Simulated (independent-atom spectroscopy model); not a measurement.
# X-ray reflectivity of Au / CeO₂ / TiSi₂ / SiO₂

Model calculation of the specular X-ray reflectivity by Parratt recursion with Névot-Croce roughness and Henke factors; no beam divergence or background; θ is the grazing angle of incidence, not 2θ. Photon energy 8047.8 eV; layers from the top.

```
layer  density (g/cm³)  thickness (nm)  roughness of its top (nm)
   Au            17.23            4.41                       0.42
 CeO₂             6.51            2.41                       0.25
TiSi₂             3.83            8.68                       0.38
 SiO₂              2.2       substrate                       0.93
```

```
θ (°)  log₁₀ R
  0.1    -0.02
 0.15    -0.03
  0.2    -0.04
 0.25    -0.07
  0.3    -0.10
 0.35    -0.17
  0.4    -0.27
 0.45    -0.35
  0.5    -0.43
 0.55    -0.54
  0.6    -0.70
 0.65    -0.90
  0.7    -1.08
 0.75    -1.26
  0.8    -1.45
 0.85    -1.69
  0.9    -1.98
 0.95    -2.28
    1    -2.55
 1.05    -2.79
  1.1    -3.06
 1.15    -3.33
  1.2    -3.35
 1.25    -3.17
  1.3    -3.03
 1.35    -2.96
  1.4    -2.92
 1.45    -2.90
  1.5    -2.88
 1.55    -2.90
  1.6    -2.94
 1.65    -3.02
  1.7    -3.12
 1.75    -3.26
  1.8    -3.43
 1.85    -3.63
  1.9    -3.90
 1.95    -4.28
    2    -4.88
 2.05    -6.56
  2.1    -5.24
 2.15    -4.68
  2.2    -4.41
 2.25    -4.26
  2.3    -4.17
 2.35    -4.13
  2.4    -4.13
 2.45    -4.15
  2.5    -4.20
 2.55    -4.27
  2.6    -4.35
 2.65    -4.46
  2.7    -4.58
 2.75    -4.73
  2.8    -4.90
 2.85    -5.11
  2.9    -5.36
 2.95    -5.67
    3    -6.02
 3.05    -6.24
```

The reflectivity stays below one half from 0.45° on. Away from its ends the grid shows 2 minima deeper than 0.02 in log₁₀ R, and log₁₀ R is -6.2 at 3.05°.
